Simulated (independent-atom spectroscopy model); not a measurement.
## X-ray reflectivity of CeO₂ / B₄C / Si

Model calculation of the specular X-ray reflectivity by Parratt recursion with Névot-Croce roughness and Henke factors; no beam divergence or background; θ is the grazing angle of incidence, not 2θ. Photon energy 8047.8 eV; layers from the top.

| layer | density (g/cm³) | thickness (nm) | roughness of its top (nm) |
| --- | --- | --- | --- |
| CeO₂ | 6.53 | 3.91 | 0.94 |
| B₄C | 2.5 | 6.76 | 0.78 |
| Si | 2.33 | substrate | 0.62 |

(θ (°), log₁₀ R): (0.100, -0.04), (0.150, -0.07), (0.200, -0.11), (0.250, -0.51), (0.300, -0.77), (0.350, -0.97), (0.400, -1.15), (0.450, -1.32), (0.500, -1.50), (0.550, -1.67), (0.600, -1.85), (0.650, -2.04), (0.700, -2.24), (0.750, -2.45), (0.800, -2.67), (0.850, -2.91), (0.900, -3.16), (0.950, -3.44), (1.000, -3.76), (1.050, -4.14), (1.100, -4.63), (1.150, -5.34), (1.200, -6.12), (1.250, -5.55), (1.300, -5.22), (1.350, -5.08), (1.400, -5.03), (1.450, -5.03), (1.500, -5.07), (1.550, -5.14), (1.600, -5.22), (1.650, -5.33), (1.700, -5.46), (1.750, -5.61), (1.800, -5.78), (1.850, -5.98), (1.900, -6.20), (1.950, -6.44), (2.000, -6.70), (2.050, -6.98), (2.100, -7.27), (2.150, -7.55), (2.200, -7.82), (2.250, -8.05), (2.300, -8.19), (2.350, -8.27), (2.400, -8.32), (2.450, -8.38), (2.500, -8.47), (2.550, -8.58)

The reflectivity stays below one half from 0.25° on. Away from its ends the grid shows 1 minimum deeper than 0.02 in log₁₀ R, and log₁₀ R is -8.6 at 2.55°.
